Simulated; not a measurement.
An unnamed-code run. Input:

Unnamed-code input:
```yaml
crystal:
  lattice:
    - [5.140196749, 1.8403880093, 0.0]
    - [-5.140196749, 1.8403880093, 0.0]
    - [-4.2147714273, 0.0, 7.2667442562]
  atoms:
    - { symbol: Nb, position: [0.8480944469, 0.1519055531, 0.8093095027] }
    - { symbol: Nb, position: [0.1519055531, 0.8480944469, 0.1906904973] }
    - { symbol: Sb, position: [0.5952107983, 0.4047892017, 0.8904987381] }
    - { symbol: Sb, position: [0.4047892017, 0.5952107983, 0.1095012619] }
    - { symbol: Sb, position: [0.1490404694, 0.8509595306, 0.5357711151] }
    - { symbol: Sb, position: [0.8509595306, 0.1490404694, 0.4642288849] }
kpoints:
  mp_grid: { grid: [12, 12, 6] }
hamiltonian:
  xc: r2scan
  pseudopotentials: { kind: paw }
scf:
  occupations: { method: gaussian, width: 0.05 }
relax:
  f_tol: 0.01
  max_steps: 60
  cell: { stress_tol: 0.008 }
output: { eigenvalues: true }
```

Output (shortened):

```
Relaxation: its limit of steps is 60 (relax.max_steps)
Pseudopotentials: kind: paw
Pseudopotential: Nb, paw, valence charge 13
Pseudopotential: Sb, paw, valence charge 15
Functional definition: r2SCAN
Crystal: 6 atoms, lattice volume = 137.486 Å³
Basis set: ecut = 500 eV, 3501 PW (Γ), exchange–correlation on 160×160×256 points (64 copies of the dense FFT grid, shifted against one another)
Bands: 52, of which v1, the nominal top of the filled ones, is band 43 counted from 1 (42 counted from 0)
Symmetry: 4 space group operations
Space group: C2/m (ITA 12), of the structure as read, at distance tolerance 5.2e-5 Å
k-points: 242 of 864
PAW frozen core: Nb, regenerated for the run's functional
PAW frozen core: Sb, regenerated for the run's functional
Initial wavefunctions: pseudopotential atomic-orbital guess
Eigensolver: davidson
Functional: x = r2scan, c = r2scan; τ floored in thin density (d = 2e-4 eV/Å³)
all-band conjugate gradients solve this SCF's bands
SCF 1 converged in 8 iterations: F = -35125.674781 eV  dr2 = 2.08e-8
relax step   1: F+E_penalty+E_count = -35125.67478068 eV  Δ(F+E_penalty+E_count) = +0.000e0 eV  max|allowed force component| = 1.498e-2 eV/Å  Δτ_max = 0.0000 Å  P = -0.008 GPa  Ω = 137.486 Å³  (8 SCF iters, dr2 threshold 1.00e-7 eV, accepted)
density extrapolation: transplant  |δρ|_rms = 3.276e-2 e/Å³  SAD shift = 1.754e-2 e/Å³
Crystal: 6 atoms, lattice volume = 137.373 Å³
Basis set: ecut = 500 eV, 3499 PW (Γ), exchange–correlation on 160×160×256 points (64 copies of the dense FFT grid, shifted against one another)
Initial density: handed on by an earlier stage of this run
Initial wavefunctions: those handed on with the density
SCF 2 converged in 7 iterations: F = -35125.674565 eV  dr2 = 7.33e-9
relax step   2: F+E_penalty+E_count = -35125.67456488 eV  Δ(F+E_penalty+E_count) = +2.158e-4 eV  max|allowed force component| = 3.147e-2 eV/Å  Δτ_max = 0.0052 Å  P = +0.005 GPa  Ω = 137.373 Å³  energy of the carried Pulay correction = +2.384e-5 eV  (7 SCF …
density extrapolation: transplant  |δρ|_rms = 3.275e-2 e/Å³  SAD shift = 1.114e-2 e/Å³
Crystal: 6 atoms, lattice volume = 137.452 Å³
Basis set: ecut = 500 eV, 3497 PW (Γ), exchange–correlation on 160×160×256 points (64 copies of the dense FFT grid, shifted against one another)
SCF 3 converged in 10 iterations: F = -35125.674936 eV  dr2 = 9.61e-13
relax step   3: F+E_penalty+E_count = -35125.67493636 eV  Δ(F+E_penalty+E_count) = -1.557e-4 eV  max|allowed force component| = 1.142e-3 eV/Å  Δτ_max = 0.0020 Å  P = -0.003 GPa  Ω = 137.452 Å³  energy of the carried Pulay correction = +7.161e-6 eV  (10 SCF iters, accepted)
Crystal: 6 atoms, lattice volume = 137.452 Å³
Initial wavefunctions: pseudopotential atomic-orbital guess (no wavefunctions were taken with the density)
SCF 4 converged in 4 iterations: F = -35125.674930 eV  dr2 = 3.44e-13
relax step   4: F+E_penalty+E_count = -35125.67493038 eV  Δ(F+E_penalty+E_count) = +5.975e-6 eV  max|allowed force component| = 1.141e-3 eV/Å  Δτ_max = 0.0000 Å  P = -0.003 GPa  Ω = 137.452 Å³  stress off target by 7.60e-3 GPa  SCF on the basis re-selected at …
SCF converged after 4 iterations
Stability not checked: this state was not tested for a lower state beside it, because too few of the mixer's solves of this state at the end of the SCF gave a …
Free energy (F): -35125.674930 eV
Harris-Foulkes:  -35125.674930 eV  (|F-HF|=7.28e-12)
Internal energy: -35125.673944 eV  (E = F + TS)
E sigma→0 (E₀):  -35125.674437 eV
Entropy (-TS):   -0.000986 eV (-0.164 meV/atom)
Fermi energy:    13.792481 eV
--- Per-component energies (eV) ---
  E_band       = -750.658692
  E_kinetic    = 1614.692270
  E_local      = -7238.762581  (includes V_loc(G=0)·N_el)
  E_nonlocal   = 1696.972395
  E_hartree    = 3129.694274
  E_xc         = -849.725471
  E_vxc        = -884.955963  (∫ρ·V_xc dr)
  E_paw        = -24594.825713  (= ΣΔE_a)
  E_vpaw       = -2254.738426  (= ΣTr[D̂ρ^β])
  E_aug_tail   = 0.000006  (compensation charges beyond the density's cutoff)
  E_vtau       = 56.745066  (kinetic-family band-sum trace: ∫τ·v_τ [+ j·A + Jᵃ·Aᵃ] dr)
  E_ewald      = -8885.358411
  E_core_change = 1.639286  (= ΣΔE_core)
  E_smearing   = -0.000986  (= −TS)
  E_closure    = 0.000000  (closes the sum)
  Σ components = -35125.674930   (vs F -35125.674930, Δ=0.00e0)
--- Forces (eV/Å), atoms counted from 1 ---
  atom   1  Nb     0.00080816     0.00000000     0.00073182
  atom   2  Nb    -0.00080816     0.00000000    -0.00073182
  atom   3  Sb    -0.00055801     0.00000000     0.00092069
  atom   4  Sb     0.00055801     0.00000000    -0.00092069
  atom   5  Sb     0.00067343     0.00000000     0.00114107
  atom   6  Sb    -0.00067343     0.00000000    -0.00114107
  max |Σ_I F_I| component: 0.00e0 eV/Å
--- Stress (GPa, compression-positive) ---
        0.002232       0.000000       0.001147
        0.000000      -0.007604       0.000000
        0.001147       0.000000      -0.004996
  P = ⅓ Tr σ = -0.0035 GPa (-0.035 kbar)
  The stress holds the Pulay correction. Without it, at fixed plane waves, as pw.x and ABINIT print it: P = -0.0372 GPa
  The stress includes an estimate of the error left by incomplete SCF convergence (largest component  0.0000 GPa …
--- Band table (eV; the first three rows and the last of 242) ---
  k-point 0: bands = ["-43.1182", "-43.0999", "-18.5711", "-18.5275", "-18.4993", "-18.4902", "-18.4727", "-18.3627", "-16.0817", "-16.0125", "-15.9706", "-15.9527", "-15.9166", "-15.8823", "-15.8771", "-15.8670", "-15.8638", "-15.8162", "-15.7188", …
  k-point 1: bands = ["-43.1182", "-43.1000", "-18.5720", "-18.5265", "-18.4988", "-18.4910", "-18.4732", "-18.3618", "-16.0817", "-16.0125", "-15.9707", "-15.9525", "-15.9165", "-15.8823", "-15.8771", "-15.8666", "-15.8637", "-15.8162", "-15.7192", …
  k-point 2: bands = ["-43.1181", "-43.1000", "-18.5739", "-18.5242", "-18.4977", "-18.4928", "-18.4744", "-18.3602", "-16.0816", "-16.0126", "-15.9710", "-15.9522", "-15.9164", "-15.8823", "-15.8771", "-15.8658", "-15.8635", "-15.8160", "-15.7201", …
  k-point 241: bands = ["-43.1181", "-43.0999", "-18.5722", "-18.5281", "-18.4964", "-18.4961", "-18.4713", "-18.3633", "-16.1155", "-16.0791", "-15.9644", "-15.9101", "-15.8891", "-15.8862", "-15.8640", "-15.8619", "-15.8330", "-15.8316", "-15.7322", …
  band table: 52 of 52 bands, residual norms ≤ 1.0e-3 eV
--- Relaxed structure (3 steps of the walk, 2 accepted, 1 SCFs on fresh bases) ---
  F+E_penalty+E_count = -35125.67493038 eV   max|allowed force component| = 1.141e-3 eV/Å   (the final SCF, on the basis selected at the relaxed cell)
to start a new deck from the relaxed geometry:
  cell:  # Å, volume = 137.4522 Å³
    - [5.14196703765545, 1.8382508860580773, 0.0023049567345316056]
    - [-5.14196703765545, 1.8382508860580773, -0.0023049567345316056]
    - [-4.212964459683401, 0.0, 7.269002110298248]
  atoms:
    - { symbol: Nb, position: [0.8480795133672141, 0.15192048663278584, 0.8092233264385756] }
    - { symbol: Nb, position: [0.15192048663278573, 0.8480795133672143, 0.19077667356142405] }
    - { symbol: Sb, position: [0.5954136408072004, 0.4045863591927996, 0.890716812432778] }
    - { symbol: Sb, position: [0.40458635919279945, 0.5954136408072006, 0.10928318756722166] }
    - { symbol: Sb, position: [0.1488628762918832, 0.8511371237081164, 0.5355585122427078] }
    - { symbol: Sb, position: [0.8511371237081162, 0.14886287629188338, 0.4644414877572918] }
```

Cost: about 9 core-minutes (a rough figure) on shared cores.

The workflow started from a Materials Project entry (that database holds measured and hypothetical structures alike); the Crystallography Open Database files this formula in space group No. 12, but the cells were not matched. Its standing as an ambient phase is unchecked. Symmetry was held in the r²SCAN relaxation; whether a distortion lowers the energy is not shown. No spin polarisation was allowed. Scalar-relativistic: spin–orbit coupling is off unless named, which matters more the heavier the elements.

Potentials: the later of the program's two PAW sets.

The unnamed code is a plane-wave DFT program.
